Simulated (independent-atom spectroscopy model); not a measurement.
Model calculation of the refractive index n = 1 − δ + i β from Henke atomic scattering factors, independent atoms; the tables cover 30 eV to 30 keV.

The intended calculation: Cu₆SnGe, density 8.655 g/cm³, photon energy 524.9 eV.

Problem. This was typed. What does the program do?

```yaml
formula: CuSnGe6
density: 8.655   # g/cm3
photon_energy: 524.9   # eV
```

Solution. It runs and returns δ = 3.454e-03, β = 1.559e-03. The atom counts were typed in reverse order, CuSnGe₆ for Cu₆SnGe. The sound input gives δ = 3.264e-03 and β = 1.312e-03.
